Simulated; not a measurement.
SiGeO3 in space group P4mm (No. 99; Si on 1b, Ge on 1a, O on 2c, O on 1b), plane-wave PAW LDA. The conduction-band minimum lies at Z, with 1 equivalent valley. Second derivatives d²E/dk² of the lowest band at one valley (eV·Å²), along Cartesian directions:

```tsv
direction	d²E/dk²
[100]	16.48
[010]	16.48
[001]	23.70
[110]	16.48
[101]	20.10
[011]	20.10
```

Question: Find the principal effective masses, the density-of-states mass and the conductivity mass.

Answer: Off-diagonal terms follow from H_xy = H[110] − (H_xx + H_yy)/2, and m*/mₑ = 7.620 eV·Å² over each eigenvalue: 0.32, 0.46, 0.46. One valley's DOS mass (m₁m₂m₃)^(1/3) = 0.41, conductivity mass 3/(Σ 1/mᵢ) = 0.40 mₑ.

Question: What effective density of states Nc follows at 300 K for parabolic valleys?

Answer: Nc = 2.509e19 × 1 × (0.41)^(3/2) ≈ 6.6e18 cm⁻³.

The start of the workflow was typed in or built on a structure type; neither database checked (COD, Materials Project) lists it. Whether it is the stable phase at ambient conditions was not checked. Symmetry was held in the LDA relaxation. At this level the phase is dynamically unstable (imaginary phonons). A crystal of weakly bound units computed without a dispersion correction: the cell and the soft elastic constants depend strongly on that. Spin–orbit coupling is left out wherever it is not named.

Potentials: the earlier of the program's two PAW sets. The files were generated under PBE; for other functionals the program regenerates the frozen cores, and for LDA and PBEsol the local potential too.

Edges and masses are those of Kohn–Sham bands, whose gap is no quasiparticle gap.
